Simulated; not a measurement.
In3Ru:
```yaml
crystal:
  lattice:
    - [7.08793, 0.00000, 0.00000]
    - [0.00000, 7.08793, 0.00000]
    - [0.00000, 0.00000, 7.36448]
  atoms:
    - { symbol: In, position: [0.15599, 0.15599, 0.26307] }
    - { symbol: In, position: [0.84401, 0.84401, 0.73693] }
    - { symbol: In, position: [0.34401, 0.65599, 0.76307] }
    - { symbol: In, position: [0.65599, 0.34401, 0.23693] }
    - { symbol: In, position: [0.84401, 0.84401, 0.26307] }
    - { symbol: In, position: [0.15599, 0.15599, 0.73693] }
    - { symbol: In, position: [0.65599, 0.34401, 0.76307] }
    - { symbol: In, position: [0.34401, 0.65599, 0.23693] }
    - { symbol: In, position: [0.50000, 0.00000, 0.00000] }
    - { symbol: In, position: [0.50000, 0.00000, 0.50000] }
    - { symbol: In, position: [0.00000, 0.50000, 0.50000] }
    - { symbol: In, position: [0.00000, 0.50000, 0.00000] }
    - { symbol: Ru, position: [0.65496, 0.65496, 0.00000] }
    - { symbol: Ru, position: [0.34504, 0.34504, 0.00000] }
    - { symbol: Ru, position: [0.84504, 0.15496, 0.50000] }
    - { symbol: Ru, position: [0.15496, 0.84504, 0.50000] }
```

Relaxed with PBE.

Question: Which orbitals make up the states near the band edges at the PBE level (PAW)?

Answer: Top 1 eV of the valence band: Ru 4d 51 %, In 5p 41 %, In 5s 6 %. Bottom 1 eV of the conduction band: In 5p 47 %, Ru 4d 42 %, In 5s 9 %. Projections are on Löwdin-orthogonalised atomic valence shells; empty p or d shells of many metals are not among them.

Question: Tabulate the density of states.

Answer: States/eV per cell of 16 atoms, in 0.25 eV bins, energy from the valence-band maximum.

```
E (eV)  total  In 5p  Ru 4d  In 5s
------  -----  -----  -----  -----
-7.85    3.39   1.18   0.03   1.61
-7.60    3.24   1.20   0.04   1.51
-7.35    1.44   0.56   0.02   0.66
-7.10    3.02   1.25   0.05   1.38
-6.85    4.36   1.82   0.09   1.99
-6.60    3.33   1.40   0.09   1.53
-6.35    3.88   1.64   0.14   1.81
-6.10    4.06   1.67   0.18   1.96
-5.85    4.73   1.89   0.30   2.28
-5.60    6.74   2.48   0.56   3.37
-5.35    5.31   1.78   0.60   2.71
-5.10    7.41   2.12   1.22   3.84
-4.85    6.21   1.88   1.04   3.04
-4.60    4.53   1.37   0.87   2.12
-4.35    6.89   1.94   1.70   3.02
-4.10   10.48   2.43   3.05   4.70
-3.85    6.45   1.16   2.21   2.92
-3.60    3.02   0.42   1.30   1.24
-3.35    1.84   0.79   0.69   0.24
-3.10    9.82   4.36   4.11   0.75
-2.85    7.13   2.91   3.21   0.57
-2.60    9.56   3.62   4.86   0.67
-2.35   16.25   4.83   9.99   1.00
-2.10   16.34   4.42  10.84   0.75
-1.85   18.34   4.00  13.24   0.76
-1.60   27.37   5.78  20.19   0.88
-1.35   20.59   4.74  14.92   0.55
-1.10   10.96   3.99   6.15   0.57
-0.85    6.34   2.59   3.03   0.56
-0.60   19.15   6.79  11.14   0.85
-0.35   11.69   5.87   4.88   0.67
-0.10    0.81   0.47   0.23   0.08
0.15     0.00   0.00   0.00   0.00
0.40     8.95   4.07   4.33   0.42
0.65     7.25   3.48   3.10   0.53
0.90     2.31   1.10   0.92   0.24
1.15    10.64   5.00   3.79   1.58
1.40     8.34   3.38   2.84   1.84
1.65     9.27   3.78   2.78   2.36
1.90     9.20   4.32   2.32   2.15
2.15    10.42   5.17   2.16   2.53
2.40     9.81   4.70   1.85   2.58
2.65     7.95   4.15   1.23   2.01
2.90     9.29   4.81   1.19   2.40
3.15     9.42   5.06   1.06   2.30
3.40     8.41   5.05   0.73   1.65
3.65     8.17   4.99   0.69   1.53
3.90     8.34   4.94   0.67   1.53
4.15     8.09   5.10   0.56   1.31
4.40     8.73   5.69   0.59   1.23
4.65     8.02   5.30   0.47   1.06
4.90     8.32   5.55   0.43   1.08
```

Space group P4_2/mnm. The workflow started from a Materials Project entry (that database holds measured and hypothetical structures alike); the Crystallography Open Database copy checked does not list it. Its standing as an ambient phase is unchecked. Symmetry was held in the PBE relaxation; whether a distortion lowers the energy is not shown. The run is not spin-polarised. Scalar-relativistic: spin–orbit coupling is off unless named, which matters more the heavier the elements.

Potentials: the later of the program's two PAW sets.
